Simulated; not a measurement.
Given:

K2Sn2O3:
```cif
data_K4O6Sn4
_chemical_formula_sum 'K4 Sn4 O6'
_space_group_name_H-M_alt 'P 1'
_space_group_IT_number 1
_cell_length_a 7.19800
_cell_length_b 7.19800
_cell_length_c 7.19800
_cell_angle_alpha 109.471
_cell_angle_beta 109.471
_cell_angle_gamma 109.471
loop_
_space_group_symop_operation_xyz
  'x, y, z'
loop_
_atom_site_label
_atom_site_type_symbol
_atom_site_fract_x
_atom_site_fract_y
_atom_site_fract_z
_atom_site_occupancy
K1 K 0.02060 0.50000 0.00000 1
K2 K 0.00000 0.02060 0.50000 1
K3 K 0.47940 0.47940 0.47940 1
K4 K 0.50000 0.00000 0.02060 1
Sn1 Sn 0.00577 0.00577 0.00577 1
Sn2 Sn 0.50000 0.00000 0.49423 1
Sn3 Sn 0.49423 0.50000 0.00000 1
Sn4 Sn 0.00000 0.49423 0.50000 1
O1 O 0.97713 0.25000 0.22713 1
O2 O 0.52287 0.75000 0.27287 1
O3 O 0.22713 0.97713 0.25000 1
O4 O 0.27287 0.52287 0.75000 1
O5 O 0.25000 0.22713 0.97713 1
O6 O 0.75000 0.27287 0.52287 1
```

This is the PBEsol-relaxed structure.

Problem. All from PBEsol (plane waves, PAW), unless another level is named. Give the smallest direct gap on the standard path.

Solution. 1.12 eV.

Problem. And the formation energy from the elements (no fitted shifts)?

Solution. -1446 meV/atom.

Problem. And the band gap?

Solution. 1.07 eV (indirect).

Space group I2_13. The first step of the workflow began from a Materials Project structure, measured or hypothetical; the Crystallography Open Database copy checked does not list it. COD files the formula under space group No. 166. Whether it is the stable phase at ambient conditions was not checked. The PBEsol relaxation kept the symmetry of its start; whether a distortion lowers the energy is not shown. The references are the lowest solids computed at this level, not always the standard phases (solids in place of the gases). Scalar-relativistic: spin–orbit coupling is off unless named, which matters more the heavier the elements.

Potentials: the earlier of the program's two PAW sets. The files were generated under PBE; for other functionals the program regenerates the frozen cores, and for LDA and PBEsol the local potential too.
